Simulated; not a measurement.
# Settings compared: Cs₂YPbBr₆

input.yaml:

```yaml
crystal:
  lattice:
    - [0.0, 5.707543, 5.707543]
    - [5.707543, 0.0, 5.707543]
    - [5.707543, 5.707543, 0.0]
  atoms:
    - { symbol: Pb, position: [0.5, 0.5, 0.5] }
    - { symbol: Br, position: [0.7554, 0.2446, 0.2446] }
    - { symbol: Br, position: [0.2446, 0.7554, 0.2446] }
    - { symbol: Br, position: [0.2446, 0.7554, 0.7554] }
    - { symbol: Br, position: [0.7554, 0.2446, 0.7554] }
    - { symbol: Br, position: [0.2446, 0.2446, 0.7554] }
    - { symbol: Br, position: [0.7554, 0.7554, 0.2446] }
    - { symbol: "Y", position: [0.0, 0.0, 0.0] }
    - { symbol: Cs, position: [0.25, 0.25, 0.25] }
    - { symbol: Cs, position: [0.75, 0.75, 0.75] }
  symmetry: { tolerance: 0.0003 }
kpoints:
  mp_grid: { grid: [3, 3, 3], shift: [0, 0, 0] }
magnetization:
  spin_polarized: false
scf:
  occupations: { method: methfessel_paxton, width: 0.0175 }
hamiltonian:
  pseudopotentials: { kind: paw }
  xc: pbe
basis:
  ecutwfc: 420
output:
  forces: true
  stress: true
  eigenvalues: true
```

Launch command:

```bash
dft run input.yaml --threads 1 --pin off --max-ram 2560MiB --backend cpu --events-out ev --progress --plain --runs-dir out
```

Origin of the cell: a known structure type with other elements, at an estimated volume, so it need not be a known compound.

Output of this run (shortened):

```
SCF iter   1: F=—  HF=-43810.301286 eV  Δρ=2.09e-3  dr2=4.80e-2  defer=1
SCF iter   2: F=—  HF=-43810.302596 eV  S|Δr|=    0.00e0  Δρ=1.41e-3  dr2=2.76e-2  defer=17
SCF iter   3: F=—  HF=-43810.301191 eV  S|Δr|=    0.00e0  Δρ=1.31e-3  dr2=2.47e-2  defer=5
SCF iter   4: F=—  HF=-43810.298308 eV  S|Δr|=    0.00e0  Δρ=1.14e-3  dr2=1.43e-2  defer=5
SCF iter   5: F=—  HF=-43810.296605 eV  S|Δr|=    0.00e0  Δρ=7.89e-4  dr2=8.14e-3  defer=5
[… 3 lines left out …]
SCF iter   9: F=—  HF=-43810.297260 eV  S|Δr|=    0.00e0  Δρ=2.20e-4  dr2=7.30e-4  defer=5
SCF iter  10: F=—  HF=-43810.297147 eV  S|Δr|=    0.00e0  Δρ=1.37e-4  dr2=2.29e-4  defer=5
SCF iter  11: F=—  HF=-43810.297177 eV  S|Δr|=    0.00e0  Δρ=5.03e-5  dr2=1.03e-5  defer=5
SCF iter  12: F=—  HF=-43810.297111 eV  S|Δr|=    0.00e0  Δρ=1.18e-5  dr2=7.54e-7  defer=5
SCF iter  13: F=-43810.297112 eV  HF=-43810.297112 eV  S|Δr|=    0.00e0  Δρ=3.51e-6  dr2=5.00e-8
SCF 1 converged in 13 iterations: F = -43810.297112 eV  dr2 = 5.00e-8
SCF converged after 13 iterations
Stability not checked: this state was not tested for a lower state beside it, because cold or Methfessel-Paxton smearing, or corrected tetrahedra, fill the levels in a way that the test cannot read (fill_not_monotonic; […]
Free energy (F): -43810.297112 eV
Harris-Foulkes:  -43810.297112 eV  (|F-HF|=9.32e-8)
Internal energy: -43810.294947 eV  (E = F + TS)
E sigma→0 (E₀):  -43810.296571 eV
Entropy (-TS):   -0.002165 eV (-0.217 meV/atom)
Fermi energy:    7.161680 eV
--- Per-component energies (eV) ---
  E_band       = -472.440423
  E_kinetic    = 1684.202530
  E_local      = -4396.140725  (includes V_loc(G=0)·N_el)
  E_nonlocal   = 882.991265
  E_hartree    = 1531.497622
  E_xc         = -2334.546316
  E_vxc        = -1211.774920  (∫ρ·V_xc dr)
  E_paw        = -36841.844637  (= ΣΔE_a)
  E_vpaw       = -494.709805  (= ΣTr[D̂ρ^β])
  E_aug_tail   = 0.000047  (compensation charges beyond the density's cutoff)
  E_ewald      = -4336.454734
  E_smearing   = -0.002165  (= −TS)
  Σ components = -43810.297112   (vs F -43810.297112, Δ=0.00e0)
--- Forces (eV/Å), atoms counted from 1 ---
  atom   1  Pb     0.000000     0.000000    -0.000000
  atom   2  Br    -0.453868    -0.000000    -0.000000
[… 3 lines left out …]
  atom   6  Br     0.000000    -0.000000    -0.453868
  atom   7  Br     0.000000     0.000000     0.453868
  atom   8  Y     -0.000000     0.000000     0.000000
  atom   9  Cs     0.000000    -0.000000     0.000000
  atom  10  Cs    -0.000000    -0.000000     0.000000
  max |Σ_I F_I| component: 1.66e-16 eV/Å
--- Stress (GPa, compression-positive) ---
        2.721351      -0.000000      -0.000000
       -0.000000       2.721351       0.000000
       -0.000000       0.000000       2.721351
  P = ⅓ Tr σ = 2.7214 GPa (27.214 kbar)
```

The same input was run again with these changes:

1. `scf.occupations.width` 0.0175 → default; `scf.occupations.method` methfessel_paxton → tetrahedron; `scf.initial_density.chi_scale` default → 0.3
2. `scf.occupations.method` methfessel_paxton → cold; `scf.occupations.width` 0.0175 → 0.15; `total_charge` default → -1
3. `hamiltonian.dispersion` default → d3bjatm; `basis.xc_grid` default → 2
4. `kpoints.mp_grid.kspacing` default → 0.3; `scf.max_iter` default → 100

| run | end | SCF iterations | P (GPa) | max force component (eV/Å) | moment (μB) | ΔE(σ→0) (meV/atom) |
| --- | --- | --- | --- | --- | --- | --- |
| base | converged | 13 | 2.72 | 0.454 | – | 0 |
| 1 | converged | 12 | 2.71 | 0.454 | – | -2.59 |
| 2 | converged | 9 | – | 0.614 | – | – |
| 3 | converged | 13 | 1.82 | 0.454 | – | – |
| 4 | input refused | 0 | – | – | – | – |

Energies are compared only where functional, datasets, charge and starting cell are the same.

Caveats of the base run: no moments, though an odd count or open d shells may carry them; no spin-orbit coupling, though heavy elements are present; the k mesh is coarse if the cell is a metal.

Run 1: forces and stress under tetrahedra may miss the slope of the energy.
Run 2: charged cell with a uniform background, whose pressure depends on convention.

Time of the base run: 6.9 s on 1 thread of Intel(R) Xeon(R) Platinum 8488C (Sapphire Rapids), with other jobs on the host, peak memory 0.67 GiB, from the program's own first density.
